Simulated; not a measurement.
## PbAt₂ (space group R-3m, from a cell of PbI2)

The computed numbers are results of PBEsol, scalar-relativistic (no spin polarisation) in a plane-wave PAW code at 600 eV, Γ-centred 6×6×6 mesh, 0.05 eV Gaussian smearing; PAW files: the program's generated set soft_2.

```cif
data_structure
_symmetry_space_group_name_H-M 'P 1'
_symmetry_Int_Tables_number 1
_cell_length_a 7.7246
_cell_length_b 7.7246
_cell_length_c 7.7246
_cell_angle_alpha 34.485
_cell_angle_beta 34.485
_cell_angle_gamma 34.485
_cell_volume 131.81
loop_
_atom_site_label
_atom_site_type_symbol
_atom_site_fract_x
_atom_site_fract_y
_atom_site_fract_z
_atom_site_occupancy
Pb1 Pb 0.00000 0.00000 0.00000 1
At1 At 0.24322 0.24322 0.24322 1
At2 At 0.75678 0.75678 0.75678 1
```

This is a trial structure made by placing the elements on a prototype's sites, so it needn't be the stable form.

Cell and atoms are those of this level's equilibrium.

Path: Γ–T–H2 | H0–L–Γ–S0 | S2–F–Γ, with Γ = (0.000, 0.000, 0.000), T = (0.500, 0.500, 0.500), H2 = (0.811, 0.189, 0.500), H0 = (0.500, -0.189, 0.189), L = (0.500, 0.000, 0.000), S0 = (0.344, -0.344, 0.000), S2 = (0.656, 0.000, 0.344), F = (0.500, 0.000, 0.500) in reciprocal vectors of the calculation's cell.

Q: Is it a metal or an insulator, and if it has a gap, where are the band edges on this path?

A: An insulator with a gap of 1.40 eV on the path, the valence band topping at T and the conduction band bottoming at T; the smallest direct gap is 1.40 eV.

Bands as a text map, energy in eV from the Fermi level (dashes), each leg drawn with the same width:
```
  2.86 |           ***      *******        *         ******    
  2.57 |          *   ******       **     * *****     ******   
  2.29 |    ******       ****        ** ** *  ********      ** 
  2.00 |****       *  ***    *    * * *** * **     *        ***
  1.71 |          * **        **** ***   ***        *          
  1.43 |         *                   ** *            ****   ** 
  1.14 |****    *                      *                 ***  *
  0.86 |    ***                                                
  0.57 |       *                                               
  0.29 |                                                       
  0.00 |-------------------------------------------------------
 -0.29 |                                                       
 -0.57 |       *                                               
 -0.86 |     ** **        **        *     ***                  
 -1.14 |   **     *     **  **    ** *   *   **            **  
 -1.43 |  ******** *  **      ****    * *****  ****  ********* 
 -1.71 |******  ******            ********   *     ***   *   **
 -2.00 |      *** * ****    ******* * * * *   ********  *   ** 
 -2.29 |**       * *********     *** ***** *   ***    **   *  *
 -2.57 |  **      ***      *******  *      ** *          ** ** 
 -2.86 |    *** ** *         *       *   ** **     ******  *   
 -3.14 |       *  * **      *      **        *   **  *   ** *  
 -3.43 |           * ***************      **  ***  **      *   
 -3.71 |            * *****       *        ********       *    
 -4.00 |             ****  *******               **      *     
 -4.29 |                                           ******      
 -4.57 |                                                       
 -4.86 |                                                       
        Γ      T      HH       L       Γ       SS      F      Γ
```

Within 0.6 eV of the edges the projected states are 86 % At 6p at the top of the valence band and 78 % Pb 6p at the bottom of the conduction band. Spin–orbit coupling, left out here, shifts 6p levels by as much as this gap and could close it. The lowest excitation takes an electron from At back to Pb, as in polar semiconductors.

Kohn–Sham gaps of semilocal functionals lie under measured ones, often by a third or more. For elements this heavy, spin–orbit coupling would shift levels and gaps; it isn't included here. The cutoff lies a little under the one recommended for one of the datasets.

Time and hardware: the PBEsol single point behind this (3 atoms in its input) needed 33 s of wall time on 4 threads (processor not recorded). The program was a development build.
